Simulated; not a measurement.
An input:

Input:
```yaml
crystal:
  lattice:
    - [4.2131014985, 0.0, 0.0]
    - [0.0, 2.989093726, 0.0]
    - [0.0, 0.0, 4.2133843445]
  atoms:
    - { symbol: Ru, position: [0.25, 0.0, 0.7500699862] }
    - { symbol: Ru, position: [0.75, 0.0, 0.2499300138] }
    - { symbol: Al, position: [0.25, 0.5, 0.2501109262] }
    - { symbol: Al, position: [0.75, 0.5, 0.7498890738] }
kpoints:
  mp_grid: { grid: [10, 14, 10] }
hamiltonian:
  xc: r2scan
  pseudopotentials: { kind: paw }
scf:
  occupations: { method: gaussian, width: 0.1 }
relax:
  f_tol: 0.002
  max_steps: 60
  cell: { stress_tol: 0.015 }
output: { eigenvalues: true }
```

Q: How many symmetry operations and irreducible k-points will the run report?

A: 8 operations, 288 of 1400 k-points.

Q: With a cutoff of 500 eV, how many plane waves at Γ?

A: 1371.

It took about 90 core-seconds (a rough figure) on shared server cores.

The input cell is orthorhombic (Pmma), a slight distortion of the CsCl type; once relaxed, it is CsCl type (Pm-3m) within a small tolerance. The cell was relaxed with r²SCAN under the symmetry of its start. No spin polarisation was allowed.

Potentials: the later of the program's two PAW sets.

The program is a plane-wave DFT code.
